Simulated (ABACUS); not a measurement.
Worked example: self-consistent single point of Ta (Fm-3m, 1 atom in the cell; from COD 1534932, lattice scaled a little) in ABACUS.

All values come from this method and carry its errors: PBE, PseudoDojo 0.5 standard norm-conserving PBE (tails mended) pseudopotentials (plane waves; ABACUS).

```
Ta
1.0
    0.00000     2.13427     2.13427
    2.13427     0.00000     2.13427
    2.13427     2.13427     0.00000
Ta
1
Direct
  0.00000   0.00000   0.00000
```

Reference input (self-consistent single point, DFT, PBE, plane waves, PseudoDojo 0.5 standard norm-conserving PBE (tails mended) pseudopotentials): KPT = MP 17 17 17 0 0 0; basis_type = pw; dft_functional = PBE; ecutwfc = 58 Ry; smearing_method = gaussian; smearing_sigma = 0.00734986 Ry; potentials = PseudoDojo 0.5 standard norm-conserving PBE (tails mended); symmetry = 1; ks_solver = dav_subspace; scf_nmax = 100; scf_thr = 1.0e-09 Ry; mixing_type = broyden. This run's input differs from it in these lines:

```diff
@@ -41,3 +41,3 @@
 MP
-17 17 17 0 0 0
+13 13 13 0 0 0
```

The program printed (abridged):

```
 SELF-CONSISTENT
 -------------------------------------------
                                 init_chg = atomic

 PW ALGORITHM --------------- ION=   1  ELEC=   1--------------------------------
 Notice: Threshold on eigenvalues was too large.

 Density error is 0.0324125379613
                          Error Threshold = 0.000250524634874
 E_KohnSham     -130.1836874400      -1771.2399358348
 E_Fermi        1.2905583060         17.5589465629

 PW ALGORITHM --------------- ION=   1  ELEC=   2--------------------------------

 Density error is 0.000925915113833
                          Error Threshold = 0.000249327215087
   [... lines left out ...]

 Density error is 6.016179001e-09
                          Error Threshold = 6.83689578829e-10
 E_KohnSham     -130.1894425048      -1771.3182375090
 E_Fermi        1.2666729060         17.2339690239

 PW ALGORITHM --------------- ION=   1  ELEC=   6--------------------------------

 Density error is 9.75662506954e-11
                          Error Threshold = 4.62783000077e-11
 E_KohnSham     -130.1894425050      -1771.3182375120
 E_KS(sigma->0) -130.1892745105      -1771.3159518290
 E_entropy(-TS) -0.0003359891        -0.0045713660
 E_Fermi        1.2666692070         17.2339186967
 charge density convergence is achieved
 final etot is -1771.3182375 eV
 EFERMI = 17.233918697 eV

 STATE ENERGY(eV) AND OCCUPATIONS    NSPIN == 1
   [... 14 lines left out ...]

 TOTAL-FORCE (eV/Angstrom)
                       Ta1         0.0000000000         0.0000000000         0.0000000000

 TOTAL-STRESS (KBAR)
       -59.5086500494        -0.0000000000         0.0000000000
        -0.0000000000       -59.5086500494         0.0000000000
        -0.0000000000         0.0000000000       -59.5086500494
 TOTAL-PRESSURE: -59.508650 KBAR

 --------------------------------------------
 !FINAL_ETOT_IS -1771.3182375119884000 eV
 --------------------------------------------
```

The run converged in 6 iterations. Against the reference run the free energy falls by 3.5 meV/atom and the pressure moves little (-5.92 to -5.95 GPa).

This run is one point of a test of settings, so its values need not be converged; read them against the reference run alone.

Cost on one core: very roughly 22 core-seconds.

“Tails mended”: in these copies of the files the far tail of each local potential was reset to the Coulomb form.
